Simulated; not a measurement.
TiPbO3 (cubic perovskite)

```
TiPbO3
1.0
    3.96654     0.00000     0.00000
    0.00000     3.96654     0.00000
    0.00000     0.00000     3.96654
Pb Ti O
1 1 3
Direct
  0.00000   0.00000   0.00000
  0.50000   0.50000   0.50000
  0.00000   0.50000   0.50000
  0.50000   0.50000   0.00000
  0.50000   0.00000   0.50000
```

This relaxed cell (volume V₀) is scaled evenly in all directions, its shape held. Symmetry pins the atoms to their sites.

Method: PBE (plane waves to 420 eV, PAW, scalar-relativistic). k mesh 8×8×8 (Γ-centred), Fermi-Dirac smearing 0.05 eV. The energy includes the smearing's −TS. Spin-orbit coupling is left out, though Pb is heavy. The PAW data are the program's earlier set. This is a high-temperature form of TiPbO3. TiPbO3 is run without spin polarisation. TiPbO3 was relaxed with its symmetry unable to fall. The zero of ΔE is the relaxed starting cell.

```csv
V (Å³/atom),ΔE (meV/atom)
10.484,236.8
10.984,122.5
11.483,50.3
11.982,11.6
12.481,0.0
12.981,10.0
13.480,37.5
13.979,78.9
14.479,131.5
```

What is the fitted pressure derivative B₀′?

4.5.

What bulk modulus B₀ follows from a third-order Birch-Murnaghan fit?

173 GPa. Check by three points about V = 12.481 Å³/atom, step 0.499: d²E/dV² ≈ (11.6 − 2·0.0 + 10.0) meV / 0.499² = 0.0867 eV/Å⁶, and V·d²E/dV² × 160.2 = 173 GPa.

(Under strain, the slope of the energy per volume gives the stress and its curvature an elastic modulus.)
